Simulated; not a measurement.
Input file for the program:

Input:
```yaml
crystal:
  lattice:
    - [9.2754724263, 0.0, 0.0]
    - [0.0, 4.9030355318, 0.0]
    - [0.0, 0.0, 7.2226231715]
  atoms:
    - { symbol: P, position: [0.2439052377, 0.25, 0.711635524] }
    - { symbol: P, position: [0.7560947623, 0.75, 0.288364476] }
    - { symbol: P, position: [0.2560947623, 0.75, 0.211635524] }
    - { symbol: P, position: [0.7439052377, 0.25, 0.788364476] }
    - { symbol: P, position: [0.4009031226, 0.25, 0.3488146496] }
    - { symbol: P, position: [0.5990968774, 0.75, 0.6511853504] }
    - { symbol: P, position: [0.0990968774, 0.75, 0.8488146496] }
    - { symbol: P, position: [0.9009031226, 0.25, 0.1511853504] }
    - { symbol: O, position: [0.2765382463, 0.25, 0.4968013941] }
    - { symbol: O, position: [0.7234617537, 0.75, 0.5031986059] }
    - { symbol: O, position: [0.2234617537, 0.75, 0.9968013941] }
    - { symbol: O, position: [0.7765382463, 0.25, 0.0031986059] }
    - { symbol: O, position: [0.3625081731, 0.25, 0.8409357803] }
    - { symbol: O, position: [0.6374918269, 0.75, 0.1590642197] }
    - { symbol: O, position: [0.1374918269, 0.75, 0.3409357803] }
    - { symbol: O, position: [0.8625081731, 0.25, 0.6590642197] }
    - { symbol: O, position: [0.5499358889, 0.25, 0.4112971394] }
    - { symbol: O, position: [0.4500641111, 0.75, 0.5887028606] }
    - { symbol: O, position: [0.9500641111, 0.75, 0.9112971394] }
    - { symbol: O, position: [0.0499358889, 0.25, 0.0887028607] }
    - { symbol: O, position: [0.1377934205, 0.9985436223, 0.7204394766] }
    - { symbol: O, position: [0.8622065795, 0.0014563777, 0.2795605234] }
    - { symbol: O, position: [0.3622065795, 0.0014563777, 0.2204394766] }
    - { symbol: O, position: [0.6377934205, 0.9985436223, 0.7795605234] }
    - { symbol: O, position: [0.6377934205, 0.5014563777, 0.7795605234] }
    - { symbol: O, position: [0.3622065795, 0.4985436223, 0.2204394766] }
    - { symbol: O, position: [0.8622065795, 0.4985436223, 0.2795605234] }
    - { symbol: O, position: [0.1377934205, 0.5014563777, 0.7204394766] }
kpoints:
  mp_grid: { grid: [3, 6, 4] }
hamiltonian:
  xc: r2scan
  pseudopotentials: { kind: paw }
scf:
  occupations: { method: gaussian, width: 0.01 }
relax:
  f_tol: 0.01
  max_steps: 60
  cell: { stress_tol: 0.03 }
output: { eigenvalues: true }
```

Output (shortened):

```
Pseudopotential: P, paw, valence charge 5
Pseudopotential: O, paw, valence charge 6
Functional definition: r2SCAN
Crystal: 28 atoms, lattice volume = 328.470 Å³
Basis set: ecut = 500 eV, 8307 PW (Γ), exchange–correlation on 288×144×216 points (64 copies of the dense FFT grid, shifted against one another)
Bands: 108, of which v1, the nominal top of the filled ones, is band 80 counted from 1 (79 counted from 0)
Symmetry: 8 space group operations
Space group: Pnma (ITA 62), of the structure as read, at distance tolerance 6.9e-5 Å
k-points: 24 of 72
SCF iter   1: F=—  HF=-17451.742649 eV  |F-HF|=—  |Δ(HF+E_count)|=         —  Δρ=9.98e-3  dr2=3.47e-1  dr2_τ=3.14e0  ethr=1.77e-3  ⟨swp⟩=8.0  Hψ=14171  notcnv=0  defer=276
preconditioner: auto → Resta (q_TF=auto, 2.420 Å⁻¹)
SCF iter   2: F=—  HF=-17452.299232 eV  |F-HF|=—  |Δ(HF+E_count)|=   5.57e-1  Δρ=5.73e-3  dr2=7.25e-2  dr2_τ=8.33e-3  ethr=2.17e-4  ⟨swp⟩=3.0  Hψ=5136  notcnv=0  defer=535
SCF iter   3: F=—  HF=-17452.286349 eV  |F-HF|=—  |Δ(HF+E_count)|=   1.29e-2  Δρ=1.63e-3  dr2=7.85e-3  dr2_τ=1.68e-3  ethr=4.53e-5  ⟨swp⟩=3.0  Hψ=3731  notcnv=0  defer=535
SCF iter   4: F=—  HF=-17452.285509 eV  |F-HF|=—  |Δ(HF+E_count)|=   8.40e-4  Δρ=5.83e-4  dr2=6.68e-4  dr2_τ=2.27e-4  ethr=4.91e-6  ⟨swp⟩=3.0  Hψ=4313  notcnv=0  defer=535
SCF iter   5: F=—  HF=-17452.285420 eV  |F-HF|=—  |Δ(HF+E_count)|=   8.84e-5  Δρ=1.68e-4  dr2=5.43e-5  dr2_τ=1.60e-5  ethr=4.17e-7  ⟨swp⟩=2.9  Hψ=3920  notcnv=0  defer=535
SCF iter   6: F=—  HF=-17452.285853 eV  |F-HF|=—  |Δ(HF+E_count)|=   4.33e-4  Δρ=3.94e-5  dr2=4.04e-6  dr2_τ=4.38e-7  ethr=3.39e-8  ⟨swp⟩=2.4  Hψ=4120  notcnv=0  defer=535
SCF iter   7: F=—  HF=-17452.285854 eV  |F-HF|=—  |Δ(HF+E_count)|=   1.53e-6  Δρ=1.46e-5  dr2=5.36e-7  dr2_τ=7.09e-8  ethr=2.53e-9  ⟨swp⟩=2.0  Hψ=3949  notcnv=0  defer=535
SCF iter   8: F=-17452.285854 eV  HF=-17452.285854 eV  |F-HF|=4.22e-8  |Δ(HF+E_count)|=   2.29e-8  Δρ=5.49e-6  dr2=8.20e-8  dr2_τ=1.30e-8  ethr=6.25e-11  ⟨swp⟩=16.7  Hψ=16313  notcnv=0
SCF 1 converged in 8 iterations: F = -17452.285854 eV  dr2 = 8.20e-8
relax step   1: F+E_penalty+E_count = -17452.28585416 eV  Δ(F+E_penalty+E_count) = +0.000e0 eV  max|allowed force component| = 1.178e-2 eV/Å  Δτ_max = 0.0000 Å  P = -0.011 GPa  Ω = 328.470 Å³  (8 SCF iters, dr2 threshold 1.00e-7 eV, accepted)
Crystal: 28 atoms, lattice volume = 328.325 Å³
Basis set: ecut = 500 eV, 8295 PW (Γ), exchange–correlation on 288×144×216 points (64 copies of the dense FFT grid, shifted against one another)
iter 1 solved again at ethr=6.96e-7 eV; its pass at ethr=3.10e-3 eV (dr2=1.11e-3 eV) is discarded
SCF iter   1: F=—  HF=-17452.284163 eV  |F-HF|=—  |Δ(HF+E_count)|=         —  Δρ=9.50e-4  dr2=1.20e-3  dr2_τ=1.57e-2  ethr=6.96e-7  ⟨swp⟩=4.2  Hψ=12059  notcnv=0  defer=1
preconditioner: auto → Resta (q_TF=auto, 2.420 Å⁻¹)
SCF iter   2: F=—  HF=-17452.285522 eV  |F-HF|=—  |Δ(HF+E_count)|=   1.36e-3  Δρ=5.44e-4  dr2=4.19e-4  dr2_τ=3.70e-5  ethr=6.96e-7  ⟨swp⟩=2.8  Hψ=5143  notcnv=0
SCF iter   3: F=—  HF=-17452.285540 eV  |F-HF|=—  |Δ(HF+E_count)|=   1.77e-5  Δρ=1.16e-4  dr2=2.78e-5  dr2_τ=5.32e-6  ethr=2.62e-7  ⟨swp⟩=2.0  Hψ=4706  notcnv=0
SCF iter   4: F=—  HF=-17452.285538 eV  |F-HF|=—  |Δ(HF+E_count)|=   1.95e-6  Δρ=4.15e-5  dr2=2.74e-6  dr2_τ=3.88e-7  ethr=1.74e-8  ⟨swp⟩=2.8  Hψ=5163  notcnv=0
SCF iter   5: F=—  HF=-17452.285947 eV  |F-HF|=—  |Δ(HF+E_count)|=   4.09e-4  Δρ=1.44e-5  dr2=5.39e-7  dr2_τ=9.29e-8  ethr=1.71e-9  ⟨swp⟩=2.0  Hψ=4213  notcnv=0
SCF iter   6: F=—  HF=-17452.285947 eV  |F-HF|=—  |Δ(HF+E_count)|=   4.94e-8  Δρ=4.52e-6  dr2=5.70e-8  dr2_τ=6.74e-9  ethr=3.37e-10  ⟨swp⟩=2.0  Hψ=4181  notcnv=0
SCF iter   7: F=-17452.285947 eV  HF=-17452.285947 eV  |F-HF|=5.11e-9  |Δ(HF+E_count)|=   2.62e-9  Δρ=1.48e-6  dr2=7.34e-9  dr2_τ=5.66e-10  ethr=5.42e-12  ⟨swp⟩=8.8  Hψ=12605  notcnv=0
SCF 2 converged in 7 iterations: F = -17452.285947 eV  dr2 = 7.34e-9
relax step   2: F+E_penalty+E_count = -17452.28594711 eV  Δ(F+E_penalty+E_count) = -9.295e-5 eV  max|allowed force component| = 6.159e-3 eV/Å  Δτ_max = 0.0046 Å  P = -0.009 GPa  Ω = 328.325 Å³  energy of the carried Pulay correction = +7.861e-5 eV  (7 SCF …
Crystal: 28 atoms, lattice volume = 328.325 Å³
iter 1 solved again at ethr=6.21e-8 eV; its pass at ethr=3.10e-3 eV (dr2=9.93e-5 eV) is discarded
SCF iter   1: F=—  HF=-17452.285452 eV  |F-HF|=—  |Δ(HF+E_count)|=         —  Δρ=2.62e-6  dr2=8.12e-9  dr2_τ=7.20e-9  ethr=6.21e-8  ⟨swp⟩=6.2  Hψ=24554  notcnv=0
preconditioner: auto → Resta (q_TF=auto, 2.420 Å⁻¹)
SCF iter   2: F=—  HF=-17452.285857 eV  |F-HF|=—  |Δ(HF+E_count)|=   4.05e-4  Δρ=1.51e-6  dr2=4.14e-9  dr2_τ=7.01e-10  ethr=5.07e-12  ⟨swp⟩=4.6  Hψ=6929  notcnv=0
SCF iter   3: F=—  HF=-17452.285857 eV  |F-HF|=—  |Δ(HF+E_count)|=   3.83e-9  Δρ=7.25e-7  dr2=1.54e-9  dr2_τ=2.43e-10  ethr=2.58e-12  ⟨swp⟩=2.0  Hψ=4426  notcnv=0
SCF iter   4: F=—  HF=-17452.285857 eV  |F-HF|=—  |Δ(HF+E_count)|=  5.35e-10  Δρ=2.84e-7  dr2=2.25e-10  dr2_τ=3.47e-11  ethr=1.00e-12  ⟨swp⟩=2.3  Hψ=4143  notcnv=0
SCF iter   5: F=-17452.285857 eV  HF=-17452.285857 eV  |F-HF|=4.00e-11  |Δ(HF+E_count)|=  1.35e-10  Δρ=1.74e-7  dr2=6.68e-11  dr2_τ=9.38e-12  ethr=1.00e-12  ⟨swp⟩=6.4  Hψ=9674  notcnv=0
SCF 3 converged in 5 iterations: F = -17452.285857 eV  dr2 = 6.68e-11
relax step   3: F+E_penalty+E_count = -17452.28585670 eV  Δ(F+E_penalty+E_count) = +9.041e-5 eV  max|allowed force component| = 6.161e-3 eV/Å  Δτ_max = 0.0000 Å  P = -0.009 GPa  Ω = 328.325 Å³  stress off target by 1.07e-2 GPa  SCF on the basis re-selected at …
basis re-selected at this cell: Δ(F+E_penalty+E_count) = +9.041e-5 eV, ΔP = +0.000 GPa vs the last step
the relaxation is at rest under the 8 symmetry operations that the run kept from its start: a minimum is not shown …
SCF converged after 5 iterations
Stability not checked: this state was not tested for a lower state beside it, because too few of the mixer's solves of this state at the end of the SCF gave a …
Free energy (F): -17452.285857 eV
Harris-Foulkes:  -17452.285857 eV  (|F-HF|=4.00e-11)
Internal energy: -17452.285857 eV  (E = F + TS)
E sigma→0 (E₀):  -17452.285857 eV
Fermi energy:    6.014708 eV
--- Per-component energies (eV) ---
  E_band       = -858.928934
  E_kinetic    = 4204.399747
  E_local      = -9918.944253  (includes V_loc(G=0)·N_el)
  E_nonlocal   = 1187.341178
  E_hartree    = 3493.007495
  E_xc         = -1949.644578
  E_vxc        = -2668.073108  (∫ρ·V_xc dr)
  E_paw        = -7819.040098  (= ΣΔE_a)
  E_vpaw       = -820.083271  (= ΣTr[D̂ρ^β])
  E_aug_tail   = 0.021058  (compensation charges beyond the density's cutoff)
  E_vtau       = 170.394442  (kinetic-family band-sum trace: ∫τ·v_τ [+ j·A + Jᵃ·Aᵃ] dr)
  E_ewald      = -6648.060850
  E_core_change = -1.365556  (= ΣΔE_core)
  E_smearing   =  0.000000  (= −TS)
  E_closure    = 0.000000  (closes the sum)
  Σ components = -17452.285857   (vs F -17452.285857, Δ=0.00e0)
  [band-id]    e_kinetic+e_local+e_nonlocal+2·e_hartree+e_vxc+e_vpaw+e_augmentation_tail+e_vtau = -858.929216   (vs E_band -858.928934, Δ=-2.82e-4)
--- Forces (eV/Å), atoms counted from 1 ---
  atom   1  P     -0.00236419     0.00000000    -0.00316502
  atom   2  P      0.00236419     0.00000000     0.00316502
  atom   3  P      0.00236419     0.00000000    -0.00316502
  atom   4  P     -0.00236419     0.00000000     0.00316502
  atom   5  P      0.00284230     0.00000000     0.00397678
  atom   6  P     -0.00284230     0.00000000    -0.00397678
  atom   7  P     -0.00284230     0.00000000     0.00397678
  atom   8  P      0.00284230     0.00000000    -0.00397678
  atom   9  O     -0.00006030     0.00000000    -0.00428851
  atom  10  O      0.00006030     0.00000000     0.00428851
  atom  11  O      0.00006030     0.00000000    -0.00428851
  atom  12  O     -0.00006030     0.00000000     0.00428851
  atom  13  O     -0.00105102     0.00000000     0.00267907
  atom  14  O      0.00105102     0.00000000    -0.00267907
  atom  15  O      0.00105102     0.00000000     0.00267907
  atom  16  O     -0.00105102     0.00000000    -0.00267907
  atom  17  O     -0.00296962     0.00000000     0.00350533
  atom  18  O      0.00296962     0.00000000    -0.00350533
  atom  19  O      0.00296962     0.00000000     0.00350533
  atom  20  O     -0.00296962     0.00000000    -0.00350533
  atom  21  O      0.00321734    -0.00616128     0.00231078
  atom  22  O     -0.00321734     0.00616128    -0.00231078
  atom  23  O     -0.00321734     0.00616128     0.00231078
  atom  24  O      0.00321734    -0.00616128    -0.00231078
  atom  25  O      0.00321734     0.00616128    -0.00231078
  atom  26  O     -0.00321734    -0.00616128     0.00231078
  atom  27  O     -0.00321734    -0.00616128    -0.00231078
  atom  28  O      0.00321734     0.00616128     0.00231078
  max |Σ_I F_I| component: 5.20e-18 eV/Å
--- Stress (GPa, compression-positive) ---
       -0.005868       0.000000       0.000000
        0.000000      -0.010722       0.000000
        0.000000       0.000000      -0.009682
  P = ⅓ Tr σ = -0.0088 GPa (-0.088 kbar)
--- Band table (eV; the first three rows and the last of 24) ---
  k-point 0: bands = ["-20.7269", "-20.6422", "-19.9398", "-19.9362", "-19.1695", "-19.1170", "-17.8238", "-17.8140", "-17.8115", "-17.7947", "-17.7907", "-17.7903", "-16.3491", "-16.2769", "-16.1079", "-15.8694", "-15.6864", "-15.6433", "-15.6409", …
  k-point 1: bands = ["-20.6565", "-20.5746", "-20.1600", "-20.1042", "-18.9126", "-18.8520", "-18.0083", "-17.9704", "-17.8189", "-17.8105", "-17.7953", "-17.7939", "-16.2789", "-16.1993", "-16.1229", "-15.9216", "-15.6720", "-15.6465", "-15.6198", …
  k-point 2: bands = ["-20.4547", "-20.4547", "-20.3812", "-20.3812", "-18.4422", "-18.4422", "-18.3863", "-18.3863", "-17.8071", "-17.8071", "-17.8023", "-17.8023", "-16.1779", "-16.1779", "-16.0468", "-16.0468", "-15.6562", "-15.6562", "-15.5706", …
  k-point 23: bands = ["-20.0017", "-20.0017", "-19.9924", "-19.9924", "-19.1277", "-19.1277", "-19.1226", "-19.1226", "-17.8155", "-17.8155", "-17.8112", "-17.8112", "-15.9292", "-15.9292", "-15.8981", "-15.8981", "-15.6825", "-15.6825", "-15.6443", …
--- Relaxed structure (2 steps of the walk, 2 accepted, 1 SCFs on fresh bases) ---
  F+E_penalty+E_count = -17452.28585670 eV   max|allowed force component| = 6.161e-3 eV/Å   (the final SCF, on the basis selected at the relaxed cell)
  cell:  # Å, volume = 328.3255 Å³
    - [9.270887180872414, 0.0, 0.0]
    - [0.0, 4.902711870260748, 0.0]
    - [0.0, 0.0, 7.223487750001646]
  atoms:
    - { symbol: P, position: [0.2439328770347602, 0.25, 0.7110816434281225] }
    - { symbol: P, position: [0.7560671229652397, 0.75, 0.2889183565718773] }
    - { symbol: P, position: [0.2560671229652398, 0.75, 0.2110816434281226] }
    - { symbol: P, position: [0.7439328770347603, 0.25, 0.7889183565718774] }
    - { symbol: P, position: [0.4009639199606747, 0.25, 0.34827683314167573] }
    - { symbol: P, position: [0.5990360800393253, 0.75, 0.6517231668583243] }
    - { symbol: P, position: [0.0990360800393253, 0.75, 0.8482768331416757] }
    - { symbol: P, position: [0.9009639199606748, 0.25, 0.15172316685832415] }
    - { symbol: O, position: [0.27655734752554534, 0.25, 0.4962656700475548] }
    - { symbol: O, position: [0.7234426524744547, 0.75, 0.5037343299524452] }
    - { symbol: O, position: [0.22344265247445466, 0.75, 0.9962656700475548] }
    - { symbol: O, position: [0.7765573475255454, 0.25, 0.0037343299524450844] }
    - { symbol: O, position: [0.3626128750377726, 0.25, 0.8403484662436437] }
    - { symbol: O, position: [0.6373871249622273, 0.75, 0.15965153375635618] }
    - { symbol: O, position: [0.13738712496222738, 0.75, 0.3403484662436437] }
    - { symbol: O, position: [0.8626128750377727, 0.25, 0.6596515337563563] }
    - { symbol: O, position: [0.5500838339675943, 0.25, 0.4106901671987984] }
    - { symbol: O, position: [0.44991616603240564, 0.75, 0.5893098328012014] }
    - { symbol: O, position: [0.9499161660324057, 0.75, 0.9106901671987986] }
    - { symbol: O, position: [0.05008383396759436, 0.25, 0.08930983280120144] }
    - { symbol: O, position: [0.13777204014651753, 0.9985183934930639, 0.7199057490290764] }
    - { symbol: O, position: [0.8622279598534826, 0.0014816065069362795, 0.28009425097092355] }
    - { symbol: O, position: [0.3622279598534825, 0.0014816065069362795, 0.21990574902907636] }
    - { symbol: O, position: [0.6377720401465176, 0.9985183934930639, 0.7800942509709236] }
    - { symbol: O, position: [0.6377720401465176, 0.5014816065069363, 0.7800942509709236] }
    - { symbol: O, position: [0.3622279598534825, 0.49851839349306376, 0.21990574902907636] }
    - { symbol: O, position: [0.8622279598534826, 0.49851839349306376, 0.28009425097092355] }
    - { symbol: O, position: [0.13777204014651753, 0.5014816065069363, 0.7199057490290764] }
```

Cost: roughly 8 core-minutes on shared cores.

The workflow started from a Materials Project entry (that database holds measured and hypothetical structures alike); the Crystallography Open Database files this formula in space group No. 62, but the cells were not matched. Its standing as an ambient phase is unchecked. The cell was relaxed with r²SCAN under the symmetry of its start; its stability against distortions is not shown here. A crystal of weakly bound layers computed without a dispersion correction: the cell and the soft elastic constants depend strongly on that.

Potentials: the later of the program's two PAW sets.

The program is a plane-wave DFT code.
